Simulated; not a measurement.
**Mg started in the widest void in diamond Ge, 65 atoms, charge 0**

Computed with DFT, PBEsol, PAW, plane waves.

Input:

```yaml
crystal:
  lattice:
    - [11.351184, 0.000000, 0.000000]
    - [0.000000, 11.351184, 0.000000]
    - [0.000000, 0.000000, 11.351184]
  atoms:
    - { symbol: Ge, position: [0.999387, 0.002319, 0.000622] }
    - { symbol: Ge, position: [0.998547, 0.000166, 0.497706] }
    - { symbol: Ge, position: [0.999795, 0.501955, 0.002236] }
    - { symbol: Ge, position: [0.002254, 0.502078, 0.499711] }
    - { symbol: Ge, position: [0.499293, 0.999347, 0.000470] }
    - { symbol: Ge, position: [0.499547, 0.997698, 0.498158] }
    - { symbol: Ge, position: [0.501971, 0.498502, 0.998829] }
    - { symbol: Ge, position: [0.503968, 0.498460, 0.500711] }
    - { symbol: Ge, position: [0.124113, 0.124570, 0.125525] }
    - { symbol: Ge, position: [0.127430, 0.127876, 0.626316] }
    - { symbol: Ge, position: [0.124541, 0.624622, 0.124393] }
    - { symbol: Ge, position: [0.128539, 0.624677, 0.624210] }
    - { symbol: Ge, position: [0.624350, 0.123951, 0.122525] }
    - { symbol: Ge, position: [0.625248, 0.125119, 0.624552] }
    - { symbol: Ge, position: [0.626496, 0.624657, 0.124805] }
    - { symbol: Ge, position: [0.626400, 0.626953, 0.627908] }
    - { symbol: Ge, position: [0.247101, 0.251201, 0.998858] }
    - { symbol: Ge, position: [0.250605, 0.250731, 0.497859] }
    - { symbol: Ge, position: [0.247476, 0.750172, 0.998272] }
    - { symbol: Ge, position: [0.250638, 0.752582, 0.498178] }
    - { symbol: Ge, position: [0.746969, 0.250484, 0.999549] }
    - { symbol: Ge, position: [0.749368, 0.252813, 0.499208] }
    - { symbol: Ge, position: [0.748000, 0.750993, 0.003869] }
    - { symbol: Ge, position: [0.747691, 0.750332, 0.499580] }
    - { symbol: Ge, position: [0.373857, 0.372857, 0.125244] }
    - { symbol: Ge, position: [0.375151, 0.374104, 0.623820] }
    - { symbol: Ge, position: [0.374757, 0.873536, 0.124771] }
    - { symbol: Ge, position: [0.372684, 0.877996, 0.625049] }
    - { symbol: Ge, position: [0.876828, 0.376233, 0.124144] }
    - { symbol: Ge, position: [0.877140, 0.372041, 0.627131] }
    - { symbol: Ge, position: [0.873442, 0.875951, 0.126301] }
    - { symbol: Ge, position: [0.875312, 0.872681, 0.626235] }
    - { symbol: Ge, position: [0.255127, 0.002362, 0.253740] }
    - { symbol: Ge, position: [0.253354, 0.000033, 0.747863] }
    - { symbol: Ge, position: [0.250473, 0.500933, 0.249243] }
    - { symbol: Ge, position: [0.250289, 0.500369, 0.747479] }
    - { symbol: Ge, position: [0.747575, 0.002066, 0.248672] }
    - { symbol: Ge, position: [0.750531, 0.998070, 0.747358] }
    - { symbol: Ge, position: [0.751166, 0.501460, 0.250936] }
    - { symbol: Ge, position: [0.750850, 0.498736, 0.751671] }
    - { symbol: Ge, position: [0.376415, 0.122493, 0.377359] }
    - { symbol: Ge, position: [0.375105, 0.123879, 0.877292] }
    - { symbol: Ge, position: [0.373291, 0.622541, 0.376969] }
    - { symbol: Ge, position: [0.377443, 0.623592, 0.873033] }
    - { symbol: Ge, position: [0.875897, 0.124005, 0.375128] }
    - { symbol: Ge, position: [0.876190, 0.123804, 0.876575] }
    - { symbol: Ge, position: [0.876847, 0.624474, 0.374961] }
    - { symbol: Ge, position: [0.874671, 0.626859, 0.875618] }
    - { symbol: Ge, position: [0.998764, 0.248911, 0.249703] }
    - { symbol: Ge, position: [0.997787, 0.250133, 0.746165] }
    - { symbol: Ge, position: [0.997454, 0.749311, 0.248983] }
    - { symbol: Ge, position: [0.000184, 0.748878, 0.751632] }
    - { symbol: Ge, position: [0.502644, 0.250433, 0.249295] }
    - { symbol: Ge, position: [0.498593, 0.250186, 0.752422] }
    - { symbol: Ge, position: [0.499426, 0.747526, 0.248922] }
    - { symbol: Ge, position: [0.500578, 0.747892, 0.748556] }
    - { symbol: Ge, position: [0.125732, 0.375265, 0.373877] }
    - { symbol: Ge, position: [0.124144, 0.372716, 0.872864] }
    - { symbol: Ge, position: [0.126703, 0.874052, 0.373654] }
    - { symbol: Ge, position: [0.125047, 0.875500, 0.875552] }
    - { symbol: Ge, position: [0.624058, 0.375817, 0.374364] }
    - { symbol: Ge, position: [0.626464, 0.377078, 0.877757] }
    - { symbol: Ge, position: [0.624976, 0.875927, 0.377716] }
    - { symbol: Ge, position: [0.622973, 0.877544, 0.875205] }
    - { symbol: Mg, position: [0.374904, 0.374878, 0.376506] }
  symmetry: { detect: false }
kpoints:
  mp_grid: { grid: [1, 1, 1], shift: [0.25, 0.25, 0.25] }
hamiltonian:
  xc: pbesol
scf:
  occupations: { method: fermi_dirac, width: 0.01 }
relax:
  f_tol: 0.03
  max_steps: 80
  escape_saddle: false
  adjacent_minimum: "off"
output:
  forces: true
  eigenvalues: true
  populations: true
```

Command:

```sh
dft run in.yaml --threads 5 --pin off --max-ram 61750MiB --runs-dir r --events-out ev --progress --plain --backend cuda --devices 0, --max-vram 37GiB
```

The program printed, less machine lines and repeats, with […] for rows cut from tables:

```
Pseudopotentials: kind: paw
Functional definition: PBEsol
  exchange = pbesol_x
  correlation = pbesol_c
Crystal: 65 atoms, lattice volume = 1462.593 Å³
Basis set: ecut = 420 eV, 28425 PW (Γ), exchange–correlation on 160×160×160 points (8 copies of the dense FFT grid, shifted against one another)
Bands: 544, of which v1, the nominal top of the filled ones, is band 453 counted from 1 (452 counted from 0)
Symmetry: 1 space group operations
k-points: 1
Non-local potential: Ge, projectors of the file, l = 0: 2, l = 1: 2, l = 2: 3, l = 3: 1
Non-local potential: Mg, projectors of the file, l = 0: 3, l = 1: 2, l = 2: 1
PAW form: soft (Blöchl's): semilocal exchange-correlation on the pseudo side does not see the compensation charge
PAW frozen core: Ge, regenerated for the run's functional, and the local potential with it (the file was generated under x = pbe(κ = 0.804, μ = 0.2195149727645171), c = pbe(β = 0.06672455060314922))
PAW frozen core: Mg, regenerated for the run's functional, and the local potential with it (the file was generated under x = pbe(κ = 0.804, μ = 0.2195149727645171), c = pbe(β = 0.06672455060314922))
PAW one-centre angular grid: Ge, 590 points (default); XC on 64 Gauss nodes
PAW one-centre angular grid: Mg, 110 points (default); XC on 64 Gauss nodes
Initial density: superposition of atomic densities (neutral atoms: chi_scale 0, normalization atom), corrected by the library's trained network
Initial wavefunctions: pseudopotential atomic-orbital guess
Functional: x = pbesol(κ = 0.804, μ = 0.12345679012345678), c = pbesol(β = 0.046)
SCF iter   1: F=—  HF=-274133.263152 eV  |F-HF|=—  |Δ(HF+E_count)|=         —  Δρ=3.71e-3  dr2=2.06e-1  ethr=1.77e-3  ⟨swp⟩=6.0  Hψ=1939  notcnv=0
preconditioner: auto → Resta (q_TF=auto, 2.519 Å⁻¹)  ε∞=2.7  [insulator: Δε(μ)=0.379 eV  Ē_g=22.263 eV  σ=0.010 eV  W_gap=1.00  n_scr=388 (ndim 8)  ℏωp=29.1 eV  f_vac=0.076  D(μ)=0.00/eV (n_scr^D=0)  ε∞_Penn≈2.7]
SCF iter   2: F=—  HF=-274133.202696 eV  |F-HF|=—  |Δ(HF+E_count)|=   6.05e-2  Δρ=2.16e-3  dr2=6.57e-2  ethr=2.28e-5  ⟨swp⟩=2.0  Hψ=636  notcnv=0  defer=81
SCF iter   3: F=—  HF=-274133.207847 eV  |F-HF|=—  |Δ(HF+E_count)|=   5.15e-3  Δρ=5.74e-4  dr2=2.65e-2  ethr=7.25e-6  ⟨swp⟩=3.0  Hψ=929  notcnv=0  defer=81
SCF iter   4: F=—  HF=-274133.205366 eV  |F-HF|=—  |Δ(HF+E_count)|=   2.48e-3  Δρ=2.23e-4  dr2=2.27e-3  ethr=2.93e-6  ⟨swp⟩=3.0  Hψ=922  notcnv=0  defer=81
[…]
SCF 1 converged in 7 iterations: F = -274133.204761 eV  dr2 = 1.06e-5
  greatest PAW one-centre occupation: 1.000 electrons in one spin orbital (limit 2), on the Mg atom at site 64 (counted from 0), in its partial waves of l = 0
relax step   1: F+E_penalty+E_count = -274133.20476134 eV  Δ(F+E_penalty+E_count) = +0.000e0 eV  max|allowed force component| = 1.305e0 eV/Å  Δτ_max = 0.0000 Å  (7 SCF iters, dr2 threshold 2.25e-5 eV, accepted)
Initial density: handed on by an earlier stage of this run
Initial wavefunctions: those handed on with the density
[…]
preconditioner: auto → Resta (q_TF=auto, 2.519 Å⁻¹)  ε∞=2.7  [insulator: Δε(μ)=0.473 eV  Ē_g=22.309 eV  σ=0.010 eV  W_gap=1.00  n_scr=388 (ndim 8)  ℏωp=29.1 eV  f_vac=0.057  D(μ)=0.00/eV (n_scr^D=0)  ε∞_Penn≈2.7]
[…]
SCF 2 converged in 6 iterations: F = -274134.217775 eV  dr2 = 1.44e-5
relax step   2: F+E_penalty+E_count = -274134.21777528 eV  Δ(F+E_penalty+E_count) = -1.013e0 eV  max|allowed force component| = 2.483e-1 eV/Å  Δτ_max = 0.1601 Å  (6 SCF iters, dr2 threshold 1.00e-4 eV, accepted)
[…]
preconditioner: auto → Resta (q_TF=auto, 2.519 Å⁻¹)  ε∞=2.7  [insulator: Δε(μ)=0.492 eV  Ē_g=22.307 eV  σ=0.010 eV  W_gap=1.00  n_scr=388 (ndim 8)  ℏωp=29.1 eV  f_vac=0.057  D(μ)=0.00/eV (n_scr^D=0)  ε∞_Penn≈2.7]
[…]
relax step   3: F+E_penalty+E_count = -274134.13565234 eV  Δ(F+E_penalty+E_count) = +8.212e-2 eV  max|allowed force component| = 5.452e-1 eV/Å  Δτ_max = 0.0798 Å  (6 SCF iters, dr2 threshold 3.85e-6 eV, rejected (line search))
[…]
preconditioner: auto → Resta (q_TF=auto, 2.519 Å⁻¹)  ε∞=2.7  [insulator: Δε(μ)=0.476 eV  Ē_g=22.307 eV  σ=0.010 eV  W_gap=1.00  n_scr=388 (ndim 8)  ℏωp=29.1 eV  f_vac=0.057  D(μ)=0.00/eV (n_scr^D=0)  ε∞_Penn≈2.7]
[…]
SCF 4 converged in 9 iterations: F = -274134.257528 eV  dr2 = 9.19e-9
relax step   4: F+E_penalty+E_count = -274134.25752790 eV  Δ(F+E_penalty+E_count) = -3.975e-2 eV  max|allowed force component| = 4.821e-2 eV/Å  Δτ_max = 0.0392 Å  (9 SCF iters, accepted)
[…]
preconditioner: auto → Resta (q_TF=auto, 2.519 Å⁻¹)  ε∞=2.7  [insulator: Δε(μ)=0.473 eV  Ē_g=22.298 eV  σ=0.010 eV  W_gap=1.00  n_scr=388 (ndim 8)  ℏωp=29.1 eV  f_vac=0.057  D(μ)=0.00/eV (n_scr^D=0)  ε∞_Penn≈2.7]
[…]
SCF iter   3: F=—  HF=-274134.257550 eV  |F-HF|=—  |Δ(HF+E_count)|=   3.80e-6  Δρ=3.88e-5  dr2=1.19e-4  ethr=2.29e-8  ⟨swp⟩=2.0  Hψ=911  notcnv=0  defer=86
SCF iter   4: F=—  HF=-274134.258727 eV  |F-HF|=—  |Δ(HF+E_count)|=   1.18e-3  Δρ=1.17e-5  dr2=6.21e-6  ethr=1.32e-8  ⟨swp⟩=2.0  Hψ=553  notcnv=0  defer=86
SCF iter   5: F=—  HF=-274134.259446 eV  |F-HF|=—  |Δ(HF+E_count)|=   7.18e-4  Δρ=4.21e-6  dr2=3.98e-7  ethr=6.85e-10  ⟨swp⟩=2.0  Hψ=910  notcnv=0  defer=86
SCF iter   6: F=-274134.259446 eV  HF=-274134.259446 eV  |F-HF|=5.65e-9  |Δ(HF+E_count)|=   2.68e-9  Δρ=1.62e-6  dr2=3.51e-8  ethr=1.10e-11  ⟨swp⟩=9.0  Hψ=2060  notcnv=0
SCF 5 converged in 6 iterations: F = -274134.259446 eV  dr2 = 3.51e-8
relax step   5: F+E_penalty+E_count = -274134.25944560 eV  Δ(F+E_penalty+E_count) = -1.918e-3 eV  max|allowed force component| = 2.453e-2 eV/Å  Δτ_max = 0.0107 Å  (6 SCF iters, accepted)
SCF converged after 6 iterations
Free energy (F): -274134.259446 eV
Harris-Foulkes:  -274134.259446 eV  (|F-HF|=5.65e-9)
Internal energy: -274134.259446 eV  (E = F + TS)
E sigma→0 (E₀):  -274134.259446 eV
Fermi energy:    8.782942 eV
--- Per-component energies (eV) ---
  E_band       = -9977.210831
  E_kinetic    = 7224.712056
  E_local      = -159701.258388  (includes V_loc(G=0)·N_el)
  E_nonlocal   = 26976.536440
  E_hartree    = 69882.308207
  E_xc         = -4834.188407
  E_vxc        = -4189.221002  (∫ρ·V_xc dr)
  E_paw        = -126930.694394  (= ΣΔE_a)
  E_vpaw       = -20052.622862  (= ΣTr[D̂ρ^β])
  E_aug_tail   = 0.024344  (compensation charges beyond the density's cutoff)
  E_ewald      = -86810.506084
  E_core_change = 58.806781  (= ΣΔE_core)
  E_smearing   = -0.000000  (= −TS)
  E_closure    = 0.000000  (closes the sum)
  Σ components = -274134.259446   (vs F -274134.259446, Δ=0.00e0)
--- Forces (eV/Å), atoms counted from 1 ---
  atom   1  Ge     0.00010582     0.00039073    -0.00045834
  atom   2  Ge     0.00062010     0.00189819     0.00036066
  atom   3  Ge     0.00387859     0.00572411     0.00018798
  atom   4  Ge    -0.00062316     0.00092575     0.00309856
  atom   5  Ge     0.00306894     0.00212977    -0.00426051
  atom   6  Ge     0.00006020    -0.00166680    -0.00274337
  atom   7  Ge     0.00192006    -0.00085420    -0.00358680
  atom   8  Ge    -0.00553162     0.00024083     0.00243161
  atom   9  Ge    -0.00280202    -0.00374805    -0.00060882
  atom  10  Ge    -0.00535861    -0.00501543     0.00375239
  atom  11  Ge    -0.00644650    -0.00385983    -0.00570192
  atom  12  Ge    -0.00415041    -0.00044769     0.00042855
  atom  13  Ge    -0.00024654    -0.00326129     0.00013530
  atom  14  Ge    -0.00045215     0.00230971     0.00080862
  atom  15  Ge    -0.00100635     0.00034671    -0.00005878
  atom  16  Ge     0.00483812     0.00572727     0.00411980
  atom  17  Ge     0.00168906    -0.00150088    -0.00123743
  atom  18  Ge     0.00174721     0.00627669    -0.00110924
  atom  19  Ge    -0.00163999    -0.00031842     0.00351618
  atom  20  Ge     0.00080636     0.00112695     0.00385331
  atom  21  Ge     0.00013976    -0.00371206     0.00005091
  atom  22  Ge     0.00289291    -0.00484704     0.00058423
  atom  23  Ge     0.00292211    -0.00061556    -0.00118723
  atom  24  Ge     0.00059838    -0.00296632     0.00612012
  atom  25  Ge    -0.00472217    -0.00012679     0.00398417
  atom  26  Ge    -0.00337951    -0.00182242    -0.00750804
  atom  27  Ge     0.00190512    -0.00118684    -0.00286236
  atom  28  Ge    -0.00170975    -0.00033631     0.00231988
  atom  29  Ge    -0.00032916     0.00440767    -0.00095448
  atom  30  Ge     0.00084936     0.00084820     0.00256757
  atom  31  Ge    -0.00265189     0.00032662     0.00193526
  atom  32  Ge     0.00013139     0.00349343    -0.00205427
  atom  33  Ge    -0.00029740     0.00569947     0.00196638
  atom  34  Ge    -0.00229705    -0.00163262    -0.00177651
  atom  35  Ge     0.00054681    -0.00100391     0.01199102
  atom  36  Ge    -0.00254451     0.00035166     0.00152206
  atom  37  Ge     0.00116976    -0.00024473    -0.00208393
  atom  38  Ge    -0.00094631    -0.00365220     0.00212151
  atom  39  Ge    -0.00044538     0.00013576    -0.00035209
  atom  40  Ge     0.00003422     0.00240921     0.00099714
  atom  41  Ge    -0.00677176     0.00184599    -0.00292723
  atom  42  Ge     0.00220513    -0.00200518    -0.00140175
  atom  43  Ge    -0.00637586    -0.00832927    -0.01203826
  atom  44  Ge     0.00050017     0.00185767    -0.00312841
  atom  45  Ge    -0.00206885    -0.00294083     0.00000324
  atom  46  Ge     0.00156280     0.00220516    -0.00043087
  atom  47  Ge    -0.00237552    -0.00016021    -0.00355321
  atom  48  Ge    -0.00079432    -0.00300933    -0.00217711
  atom  49  Ge     0.00091850     0.00321339    -0.00006189
  atom  50  Ge     0.00074687     0.00084546    -0.00340421
  atom  51  Ge     0.00373689     0.00363961    -0.00173260
  atom  52  Ge    -0.00060110     0.00171870     0.00036308
  atom  53  Ge    -0.00404362    -0.00133831    -0.00272017
  atom  54  Ge    -0.00014361    -0.00238057    -0.00131408
  atom  55  Ge    -0.00017629     0.00133801    -0.00066791
  atom  56  Ge     0.00292689    -0.00068102    -0.00196845
  atom  57  Ge     0.00841809    -0.00504509    -0.00248791
  atom  58  Ge    -0.00261251     0.00109783     0.00343191
  atom  59  Ge    -0.00500804    -0.00544023     0.00429413
  atom  60  Ge     0.00223399    -0.00194466    -0.00047308
  atom  61  Ge    -0.00123940    -0.00105205     0.00088462
  atom  62  Ge     0.00281514     0.00164622     0.00235403
  atom  63  Ge     0.00002586    -0.00085989     0.00205703
  atom  64  Ge    -0.00076074     0.00070042     0.00628328
  atom  65  Mg     0.02452920     0.01312525     0.00050377
  max |Σ_I F_I| component: 8.29e-6 eV/Å
--- Band table (eV) ---
  k-point 0: bands = ["-67.9970", "-34.9513", "-34.9430", "-34.9430", "-16.5000", "-16.4826", "-16.4740", "-16.4733", "-16.4727", "-16.4712", "-16.4706", "-16.4596", "-16.4593", "-16.4557", "-16.4552", "-16.4524", "-16.4214", "-16.4183", "-16.4181", "-16.4119", "-16.4118", "-16.3982", "-16.3982", "-16.3967", "-16.3823", "-16.3822", "-16.3793", "-16.3744", "-16.3743", "-16.3741", "-16.3694", "-16.3 …
--- Relaxed structure (5 steps of the walk, 4 accepted, 0 SCFs on fresh bases) ---
  F+E_penalty+E_count = -274134.25944560 eV   max|allowed force component| = 2.453e-2 eV/Å
  atoms:
    - { symbol: Ge, position: [0.9994519139279481, -0.0006896270530332567, -0.0006667710588308381] }
    - { symbol: Ge, position: [0.9980297091179107, -0.0022179835052135778, 0.4978988475161299] }
    - { symbol: Ge, position: [0.9980547502185784, 0.49776265314803114, -0.0020449589093893103] }
    - { symbol: Ge, position: [-0.0002493494137632924, 0.5011198915694156, 0.501162372708369] }
    - { symbol: Ge, position: [0.49801228261882874, 0.9978246821790492, -0.0020107663550829923] }
    - { symbol: Ge, position: [0.5013175855650859, 0.9995479180710712, 0.5011977887826654] }
    - { symbol: Ge, position: [0.5013238521637486, 0.5011481552769048, 0.9996505623936763] }
    - { symbol: Ge, position: [0.5080700625149384, 0.5076762757650853, 0.507837890532118] }
    - { symbol: Ge, position: [0.12489495554370399, 0.12469637983749553, 0.12458001833325723] }
    - { symbol: Ge, position: [0.11887750254505652, 0.11876198497542931, 0.6323153895302631] }
    - { symbol: Ge, position: [0.11896911693028026, 0.6323915204175916, 0.1187504747789678] }
    - { symbol: Ge, position: [0.12545774268149026, 0.6262185006819194, 0.6261019235190006] }
    - { symbol: Ge, position: [0.6323698180367398, 0.11892449605105246, 0.11879082494919312] }
    - { symbol: Ge, position: [0.6263983863446888, 0.12519925920091365, 0.6261298968328286] }
    - { symbol: Ge, position: [0.6264679304390188, 0.6262306765594899, 0.12512206782914703] }
    - { symbol: Ge, position: [0.6328700311059154, 0.6327662286538056, 0.6326953814549932] }
    - { symbol: Ge, position: [0.2481075259113064, 0.2481850608768648, 0.9984917267529205] }
    - { symbol: Ge, position: [0.2414566431039689, 0.2414085244137856, 0.5067593895077903] }
    - { symbol: Ge, position: [0.2506248493201157, 0.7511557229493173, 0.9976534258550294] }
    - { symbol: Ge, position: [0.2484254294280954, 0.7504841399157833, 0.5004190436578229] }
    - { symbol: Ge, position: [0.7510672766206337, 0.2506820259045016, 0.997738314074402] }
    - { symbol: Ge, position: [0.7503949247320566, 0.24851993409202694, 0.5005031862392474] }
    - { symbol: Ge, position: [0.7500686642116595, 0.7501807260314016, -0.0005897344588996522] }
    - { symbol: Ge, position: [0.7514997841350213, 0.7515795994689923, 0.49818292623122606] }
    - { symbol: Ge, position: [0.3751343148296433, 0.3748218628461305, 0.12143636756112831] }
    - { symbol: Ge, position: [0.37585045959386393, 0.3754310987276135, 0.6292731234448062] }
    - { symbol: Ge, position: [0.3756520586064705, 0.8751991838861697, 0.12553469831740152] }
    - { symbol: Ge, position: [0.375514289105318, 0.875386523024888, 0.6249862464895842] }
    - { symbol: Ge, position: [0.8755813778244403, 0.37526829944340995, 0.1255495803768724] }
    - { symbol: Ge, position: [0.87559446840222, 0.37533464762352653, 0.6250088166893625] }
    - { symbol: Ge, position: [0.875624121132333, 0.8754536997443813, 0.12518690566055574] }
    - { symbol: Ge, position: [0.876024143234523, 0.8756194482486284, 0.6261543479322986] }
    - { symbol: Ge, position: [0.24830651344548177, -0.0014596873914940868, 0.24784655248273796] }
    - { symbol: Ge, position: [0.2508003023406097, -0.0020929642552446216, 0.7510397935270996] }
    - { symbol: Ge, position: [0.24182988200687494, 0.5069284695209614, 0.241323963722713] }
    - { symbol: Ge, position: [0.24863332969969404, 0.5005838783926075, 0.7502183577238383] }
    - { symbol: Ge, position: [0.7512545546953119, -0.0020442299922742904, 0.2504893022227826] }
    - { symbol: Ge, position: [0.7502684658194314, 0.9995484119177308, 0.7498461661783765] }
    - { symbol: Ge, position: [0.7506607913295382, 0.5006140740906749, 0.2482504183495383] }
    - { symbol: Ge, position: [0.7517158655548605, 0.4984144539708645, 0.7514334471680586] }
    - { symbol: Ge, position: [0.37504759702240126, 0.1213646653702994, 0.37496763995925864] }
    - { symbol: Ge, position: [0.375584743380717, 0.1255397425471474, 0.8755591497048445] }
    - { symbol: Ge, position: [0.37590817392830334, 0.6292440229521785, 0.3758472940076722] }
    - { symbol: Ge, position: [0.3754922546689453, 0.6249500639604935, 0.8755284501378584] }
    - { symbol: Ge, position: [0.8755112184818749, 0.12554665085472858, 0.37561264733042943] }
    - { symbol: Ge, position: [0.875496862981899, 0.12515143581676955, 0.8755708100382141] }
    - { symbol: Ge, position: [0.8755777973267325, 0.6250101564132927, 0.37549998073197055] }
    - { symbol: Ge, position: [0.8759985092299108, 0.6261637744486062, 0.8759890330495876] }
    - { symbol: Ge, position: [0.9986848591509987, 0.24781456554556647, 0.2480414940046834] }
    - { symbol: Ge, position: [0.997876866348645, 0.25046854225401166, 0.7511488546622692] }
    - { symbol: Ge, position: [0.9978965914525841, 0.7509911056349858, 0.2505898013519105] }
    - { symbol: Ge, position: [-0.000278627936687277, 0.749843430399962, 0.7500353043687192] }
    - { symbol: Ge, position: [0.5069410274864822, 0.24158978887390062, 0.241714737916525] }
    - { symbol: Ge, position: [0.5007620709144953, 0.24819887544588812, 0.7504479609093744] }
    - { symbol: Ge, position: [0.5007871257197537, 0.7502200522723075, 0.24837677531676974] }
    - { symbol: Ge, position: [0.49838630295457026, 0.7514066514083078, 0.7515063514893894] }
    - { symbol: Ge, position: [0.12144550343991015, 0.3750007288922448, 0.3746919575205293] }
    - { symbol: Ge, position: [0.1256887447475182, 0.37555325082993246, 0.8752028771563797] }
    - { symbol: Ge, position: [0.12570393675257868, 0.8755389061816964, 0.3752398839346842] }
    - { symbol: Ge, position: [0.12528027702219574, 0.8755963254266095, 0.8753282878368979] }
    - { symbol: Ge, position: [0.6293490627384162, 0.3757713048258994, 0.37547128386017514] }
    - { symbol: Ge, position: [0.6251041399429619, 0.37549919037148716, 0.8752876651608676] }
    - { symbol: Ge, position: [0.6251337213110081, 0.8755766766754802, 0.37520545327405674] }
    - { symbol: Ge, position: [0.6262560562823141, 0.8759530661579452, 0.8756081182811256] }
    - { symbol: Mg, position: [0.3745118592278298, 0.37482311116000394, 0.37509587945180795] }
--- Löwdin populations: 65 sites ---
  site symbol       q [e]
     0     Ge     13.9811
     1     Ge     13.9889
[…]
    63     Ge     13.9848
    64     Mg      8.4558
  spilling = 0.001457 (of n_electrons = 906.000000)
```

Total energies depend on the potentials used, so only differences within one code and one set of settings carry meaning.

Time: 18 s of wall time on one NVIDIA H100 with 5 processor threads, on a host shared with other runs; peak host memory 1.5 GiB.
